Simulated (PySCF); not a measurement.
C5H4O2 (SMILES C=C=C1OCC1=O): values from several kinds of calculation

**Molecular properties.** Dipole moment: 1.33 D (PBE/def2-TZVP, PySCF) [1]. Dipole moment: 1.36 D (PBE0/def2-TZVP, PySCF) [1]. Highest occupied level: -5.88 eV (PBE/def2-TZVP, PySCF) [1]. Highest occupied level: -7.10 eV (PBE0/def2-TZVP, PySCF) [1]. Mean static polarisability: 71.7 bohr³ (PBE/def2-TZVP, PySCF) [1]. Mean static polarisability: 69.1 bohr³ (PBE0/def2-TZVP, PySCF) [1]. Orbital gap: 3.11 eV (PBE/def2-TZVP, PySCF) [1]. Orbital gap: 5.27 eV (PBE0/def2-TZVP, PySCF) [1].

[1] gas phase, geometry PBE0-D3(BJ)/def2-SVP.

Each value carries the errors of the level beside it; levels differ from row to row.
